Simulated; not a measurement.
A starting guess for InAs:

```
CELL_PARAMETERS angstrom
      3.29991     0.00000     0.00000
      0.00000     3.29991     0.00000
      0.00000     0.00000     3.29991
ATOMIC_POSITIONS crystal
  In 0.00000 0.00000 0.00000
  As 0.50000 0.50000 0.50000
```

Q: What pressure does DFT-PBE with PAW potentials find here?

A: 24.7 GPa.

Q: Cell and atoms are relaxed under the start's symmetry. What changes?

A: The volume grows by 28.1 % and the energy changes by -307 meV/atom; space group Pm-3m. Structure at the end of this first relaxation, on a coarse k-mesh:
```
CELL_PARAMETERS angstrom
      3.58409     0.00000     0.00000
      0.00000     3.58409     0.00000
      0.00000     0.00000     3.58409
ATOMIC_POSITIONS crystal
  In 0.00000 0.00000 0.00000
  As 0.50000 0.50000 0.50000
```

A made-up cell: these elements were put on the sites of a structure type; neither database checked (COD, Materials Project) lists it. It is not the phase usual at ambient conditions (space group No. 216). The cell was relaxed with PBE under the symmetry of its start; whether a distortion lowers the energy is not shown.

Potentials: the earlier of the program's two PAW sets.
